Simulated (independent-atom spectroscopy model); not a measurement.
X-ray reflectivity of Nb / CoSi₂ / GaAs

Model calculation of the specular X-ray reflectivity by Parratt recursion with Névot-Croce roughness and Henke factors; no beam divergence or background; θ is the grazing angle of incidence, not 2θ. Photon energy 6930.3 eV; layers from the top.

| layer | density (g/cm³) | thickness (nm) | roughness of its top (nm) |
| --- | --- | --- | --- |
| Nb | 7.92 | 3.8 | 0.41 |
| CoSi₂ | 4.38 | 9.59 | 0.41 |
| GaAs | 5.32 | substrate | 0.93 |

(θ (°), log₁₀ R): (0.100, -0.02), (0.150, -0.03), (0.200, -0.04), (0.250, -0.05), (0.300, -0.07), (0.350, -0.17), (0.400, -0.73), (0.450, -0.80), (0.500, -0.93), (0.550, -1.10), (0.600, -1.28), (0.650, -1.44), (0.700, -1.57), (0.750, -1.68), (0.800, -1.79), (0.850, -1.91), (0.900, -2.06), (0.950, -2.23), (1.000, -2.40), (1.050, -2.57), (1.100, -2.73), (1.150, -2.89), (1.200, -3.05), (1.250, -3.24), (1.300, -3.46), (1.350, -3.68), (1.400, -3.85), (1.450, -3.92), (1.500, -3.92), (1.550, -3.89), (1.600, -3.87), (1.650, -3.85), (1.700, -3.84), (1.750, -3.83), (1.800, -3.82), (1.850, -3.82), (1.900, -3.84), (1.950, -3.87), (2.000, -3.92), (2.050, -3.98)

The reflectivity stays below one half from 0.4° on. Away from its ends the grid shows 1 minimum deeper than 0.02 in log₁₀ R, and log₁₀ R is -4.0 at 2.05°.
